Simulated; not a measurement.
Two-dimensional W, first-principles data

W:
```
CELL_PARAMETERS angstrom
      4.11964     0.00000     0.00000
     -2.05982     3.56771     0.00000
      0.00000     0.00000    26.00000
ATOMIC_POSITIONS crystal
  W  0.33333 0.66667 0.50000
  W  0.66667 0.33333 0.50000
```
The run is spin-polarised; directions of the spins, atom by atom: ↑ ↓.
The layer is periodic in x and y and isolated along z.

Method: plane-wave PAW r²SCAN+D4. Lattice and atoms are relaxed at this level; other levels are named.

**Structure**

```yaml
In-plane lattice: a = 4.120 Å
distance_between_the_outermost_nuclei: 0.00 Å
```

**Electronic structure**

```yaml
band_gap: 0.47 eV (indirect)
valence_band_maximum: at Γ
conduction_band_minimum: at M
Ionisation potential (Kohn–Sham): 5.03 eV
Electron affinity (Kohn–Sham): 4.55 eV
Electron effective mass, in the valley at M: 0.39 along x, 0.23 along y (mₑ)
Hole effective mass, in the valley at Γ: "band 1: 0.17 mₑ; band 2: 0.12 mₑ"
```

**Magnetism**

```yaml
magnetic_order: antiferromagnetic
net_moment: 0.00 μB per atom
```

Space group P6/mmm (flat honeycomb-type). The layer was typed in or built on a layer type; whether it exists free-standing was not checked. It is flat by the symmetry kept. The cell was relaxed with r²SCAN+D4 under the symmetry of its start, as lowered by the spin order; its stability against distortions is not shown here. The final state is antiferromagnetic. A ferromagnetic start lost its moments and ended non-magnetic and higher in energy; other orders were not tried, so this is not a proven ground state. Other orbital occupations within this spin state were not tried. Point labels and valley counts follow the cell and symmetry of the run, lower than the named group. Scalar-relativistic: spin–orbit coupling is off unless named, which matters more the heavier the elements.

Potentials: the later of the program's two PAW sets.
